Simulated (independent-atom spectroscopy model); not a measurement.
**X-ray fluorescence of Dy₅Co₂B₆**

Material: Dy₅Co₂B₆, density 8.421 g/cm³ (from a DFT-relaxed cell). Calculated with the Sherman equation for a thick sample under monochromatic light: primary fluorescence only, ideal detector. Only a fixed set of main lines is modelled (Kα, Kβ; from Sc Lℓ, Lη, Lα, Lβ1-4,6,15, Lγ1-3; from Gd Mα and Mβ, which are rough), and Siegbahn partners within 80 eV are merged at their weighted mean. Lines under 1 keV or 0.3 % are left out.

Conditions: 17.479 keV photons, incidence 30°, take-off 60° from the surface.

| energy (keV) | assignment | relative intensity | depth (μm) |
| --- | --- | --- | --- |
| 1.291 | Dy Mα1,2 | 0.85 | 0.51 |
| 5.743 | Dy Lℓ | 3.4 | 3.0 |
| 6.491 | Dy Lα1,2 | 100.0 | 3.6 |
| 6.534 | Dy Lη | 1.7 | 3.7 |
| 6.925 | Co Kα1,2 | 47.8 | 4.0 |
| 7.204 | Dy Lβ4 | 14.9 | 4.3 |
| 7.248 | Dy Lβ1 | 73.2 | 4.3 |
| 7.370 | Dy Lβ3 | 21.5 | 4.4 |
| 7.374 | Dy Lβ6 | 1.2 | 4.4 |
| 7.636 | Dy Lβ2,15 | 21.5 | 4.6 |
| 7.649 | Co Kβ1,3 | 7.4 | 4.6 |
| 8.426 | Dy Lγ1 | 8.3 | 2.8 |
| 8.737 | Dy Lγ2,3 | 5.0 | 2.4 |

The depth is the 1/e sampling depth of each line in this geometry.

No peak is listed for B: its lines are not excited, lie outside the range or fall under the cut.
